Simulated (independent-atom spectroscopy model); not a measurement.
# Simulated characterisation of DyB₂C₂

Density 6.839 g/cm³ (from a cell in the Crystallography Open Database); formula mass 208 g/mol; mass fractions Dy 78.1 %, B 10.4 %, C 11.5 %.

**Neutron scattering length density.** Computed from tabulated neutron scattering lengths and cross sections; absorption goes as the wavelength, and magnetic scattering is left out. The compound holds a resonant absorber, so the scattering length and the 1/v rule are uncertain.

Wavelength 2.5 Å.

| Item | Value |
| --- | --- |
| Scattering length density | 8.07 × 10⁻⁶ Å⁻² |
| Absorption coefficient | 69.5 cm⁻¹ |
| Incoherent coefficient | 1.14 cm⁻¹ |
| N × coherent cross section (no crystal structure) | 1.07 cm⁻¹ |
| 1/e length, absorption and incoherent | 0.141 mm |
| X-ray scattering length density at Cu Kα (rₑNΣf₁, Henke) | 43.6 × 10⁻⁶ Å⁻² |

**Ion backscattering.** Calculated for a thin film: kinematic factor at the mean atomic weight, Rutherford cross section in the laboratory frame with L'Ecuyer screening, area = atoms × cross section. Energy loss, isotope splitting and nuclear resonances are left out, resolution is ideal, and atoms about as light as the ion give no peak.

Conditions: 2 MeV ⁷Li ions, scattering angle 120°.

| energy (keV) | assignment | relative intensity | kinematic factor | cross section (b/sr) |
| --- | --- | --- | --- | --- |
| 186 | B | 0.61 | 0.0929 | 0.0670 |
| 259 | C | 1.0 | 0.1297 | 0.114 |
| 1757 | Dy | 100.0 | 0.8784 | 22.1 |
